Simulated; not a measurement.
This cell of Ni2Si (Co2Si type, space group Pnma) is off equilibrium:

```
CELL_PARAMETERS angstrom
      5.01562     0.00000     0.00000
      0.00000     3.75387     0.00000
      0.00000     0.00000     7.11808
ATOMIC_POSITIONS crystal
  Ni 0.54123 0.25000 0.79790
  Ni 0.04123 0.25000 0.70210
  Ni 0.45877 0.75000 0.20210
  Ni 0.95877 0.75000 0.29790
  Ni 0.16960 0.25000 0.05909
  Ni 0.66960 0.25000 0.44091
  Ni 0.83040 0.75000 0.94091
  Ni 0.33040 0.75000 0.55909
  Si 0.71422 0.25000 0.11638
  Si 0.21422 0.25000 0.38362
  Si 0.28578 0.75000 0.88362
  Si 0.78578 0.75000 0.61638
```

Computed with r2SCAN (plane waves to 500 eV, PAW, scalar-relativistic). k mesh 8×10×6 (Γ-centred), Fermi-Dirac smearing 0.05 eV. The energy includes the smearing's −TS. Stress and pressure are positive under compression. Ni2Si is run without spin polarisation. Ni2Si was relaxed with its symmetry unable to fall. Relaxed Ni2Si has the space group of a phase filed in the COD or a table of measured cells, and wasn't matched to it further.

Question: What is the stress tensor (GPa)?

Answer: 
```
   -7.9      0.0      0.0
    0.0    -10.0      0.0
    0.0      0.0     -9.6
```
The pressure, a third of the trace, is -9.2 GPa.

Question: It is the relaxed cell scaled evenly to V/V₀ = 1.048, atoms relaxed where free. What is its energy relative to the relaxed cell?

Answer: 15 meV/atom.

(Under strain, the slope of the energy per volume gives the stress and its curvature an elastic modulus.)
